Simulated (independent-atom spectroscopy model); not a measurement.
# Simulated characterisation of ZnSeO₃

Density 5.305 g/cm³ (from a DFT-relaxed cell); formula mass 192 g/mol; mass fractions Zn 34.0 %, Se 41.1 %, O 25.0 %.

**X-ray optical constants.** Calculated from Henke scattering factors for independent atoms, n = 1 − δ + iβ; rough below about 100 eV and near edges. The attenuation length counts photoabsorption alone, and no critical angle is given where β exceeds 0.3 δ.

| hν (eV) | δ | β | attenuation length (μm) | critical angle (°) |
| --- | --- | --- | --- | --- |
| 98.3 | 3.029e-02 | 2.966e-02 | 0.0338 | – |
| 183.3 | 1.431e-02 | 1.111e-02 | 0.0484 | – |
| 252 | 9.487e-03 | 5.292e-03 | 0.0740 | – |
| 524.9 | 2.380e-03 | 6.495e-04 | 0.289 | 3.95 |
| 4510.8 | 4.959e-05 | 3.102e-06 | 7.05 | 0.571 |
| 9251.7 | 1.126e-05 | 2.064e-07 | 51.7 | 0.272 |
| 12398.4 | 6.279e-06 | 2.395e-07 | 33.2 | 0.203 |
| 15100 | 4.397e-06 | 2.431e-07 | 26.9 | 0.170 |
| 17479.3 | 3.308e-06 | 1.417e-07 | 39.8 | 0.147 |

The total electron density is 1.46 per Å³.

**Electron-excited X-ray lines.** Line intensities are computed for a thin foil, without absorption or detector efficiency. Only a fixed set of main lines is modelled (Kα, Kβ; from Sc Lℓ, Lη, Lα, Lβ1-4,6,15, Lγ1-3; from Gd Mα and Mβ, which are rough), and Siegbahn partners within 80 eV are merged at their weighted mean. Lines under 0.5 % are left out.

Conditions: 200 keV beam, spectrum up to 40 keV.

Peaks as energy (keV) (assignment, relative intensity): 0.525 (O Kα1,2, 100.0), 0.884 (Zn Lℓ, 3.6), 0.907 (Zn Lη, 1.3), 1.012 (Zn Lα1,2, 63.8), 1.035 (Zn Lβ1, 24.8), 1.107 (Zn Lβ3,4, 3.3), 1.204 (Se Lℓ, 2.9), 1.245 (Se Lη, 1.1), 1.379 (Se Lα1,2, 65.8), 1.419 (Se Lβ1, 28.1), 1.490 (Se Lβ3,4, 3.9), 8.631 (Zn Kα1,2, 59.7), 9.572 (Zn Kβ1,3, 8.2), 11.208 (Se Kα1,2, 49.7), 12.494 (Se Kβ1,3, 7.5).

**Photon attenuation.** Mixture-rule values, computed from tabulated elemental coefficients (Elam et al. 2002): photoabsorption, coherent and incoherent scattering.

```
hν (keV)  μ/ρ (cm²/g)  half-value layer (mm)  photo (%)  coherent (%)  incoherent (%)
    1.82         2842               0.000460       99.9           0.1             0.0
       5        202.9                0.00644       98.7           1.2             0.0
    7.74        61.48                 0.0213       97.1           2.8             0.1
      15        70.45                 0.0185       98.7           1.1             0.1
      20        32.64                 0.0400       98.0           1.7             0.4
      50        2.623                  0.498       89.8           5.0             5.1
    96.5       0.5026                   2.60       66.0           8.5            25.6
   140.5       0.2478                   5.27       43.0           8.7            48.4
     356       0.1010                   12.9        6.8           3.6            89.6
   661.7      0.07280                   17.9        1.9           1.5            96.6
```

**Photoelectron survey.** Simulated survey. Each area is atoms × Dirac-Hartree-Slater cross section × dipole angular factor (unpolarised light) × TPP-2M mean free path, with flat transmission and tabulated elemental binding energies, so there are no chemical shifts. The TPP-2M gap parameter is set to 0, which shortens the paths if the solid is an insulator. Listed are full shells bound by more than 14 eV, with kinetic energy above 150 eV and area above 1 % of the strongest (a doublet is listed only if both partners pass the cuts on binding and kinetic energy, and then whole if its stronger partner passes 1 %); Auger lines and the 2s levels of N, O and F are left out, and shallow levels are bands in real solids.

Conditions: photon energy 1486.7 eV, 60° between source and analyser.

```tsv
binding energy (eV)	assignment	relative intensity
54.6	Se 3d5/2	15.9
55.5	Se 3d3/2	10.9
88.6	Zn 3p3/2	22.3
91.4	Zn 3p1/2	11.6
139.8	Zn 3s	12.5
160.7	Se 3p3/2	34.3
166.5	Se 3p1/2	17.7
229.6	Se 3s	16.2
532.0	O 1s	80.0
1021.8	Zn 2p3/2	100.0
1044.9	Zn 2p1/2	49.8
1196.2	Zn 2s	24.0
```
